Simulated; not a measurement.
Problem. Formation energy from PBE minus that from r²SCAN (eV/atom), each on its own relaxed cell (plane waves, PAW; no spin–orbit coupling, no Hubbard U), over 49 phases of the class «layered and molecular crystals»: what sign and size do you expect?

Solution. Mean 0.16 eV/atom, median 0.13 eV/atom, mean absolute 0.16 eV/atom; eight in ten lie between 0.04 and 0.32 eV/atom, and 100 % are above zero.

Some cases that may be named, with their rank among the 49 from the lowest: Bi2Te3, R-3m (Bi on 6c, Te on 3a, Te on 6c) 0.03 eV/atom (rank 4); Te2Mo, P6_3/mmc (Mo on 2c, Te on 4f) 0.04 eV/atom (rank 5); SnSe2, CdI2 type 0.08 eV/atom (rank 19); MoS2, R3m (Mo on 3a, S on 3a, S on 3a) 0.08 eV/atom (rank 20).

The phases are those computed here (of each formula those with measured values and the lowest at some level), not a balanced benchmark, and neither functional is the truth. Pairs that end in unlike spin orders or unlike minima (c/a over 6 % apart, 30 % for weakly bound crystals), magnets with 4f shells, solids of gases and phases set aside for tests are left out.

Some of the phases carry moments, in the orders computed and without U. Many are weakly bound layers, chains or molecules, and some relaxed far from the usual cell at some level.

Relaxed far from the usual cell of the phase, with too wide a gap between the layers: SnSe2, CdI2 type with PBE; MoS2, R3m with PBE. Weakly bound layers, chains or molecules computed without a dispersion correction, so cells and soft constants are ill determined: Bi2Te3, R-3m (Bi on 6c, Te on 3a, Te on 6c) with PBE; Bi2Te3, R-3m (Bi on 6c, Te on 6c, Te on 3a) with r²SCAN; Te2Mo, P6_3/mmc (Mo on 2c, Te on 4f) with PBE; Te2Mo, P6_3/mmc (Te on 4f, Mo on 2c) with r²SCAN; MoS2, R3m (Mo on 3a, S on 3a, S on 3a) with PBE; MoS2, R3m (Mo on 3a, S on 3a, S on 3a) with r²SCAN; SnSe2, CdI2 type with PBE; SnSe2, CdI2 type with r²SCAN. All cells were relaxed under the symmetry of their starts (and spin orders); stability against distortions was not tested throughout. Named crystals with no word on spin ran without spin polarisation. Scalar-relativistic: spin–orbit coupling is off unless named, which matters more the heavier the elements.

Potentials: the later of the program's two PAW sets.

The program is a plane-wave DFT code.

Formation energies count from the lowest solids of the elements computed at the same level, not from gases.
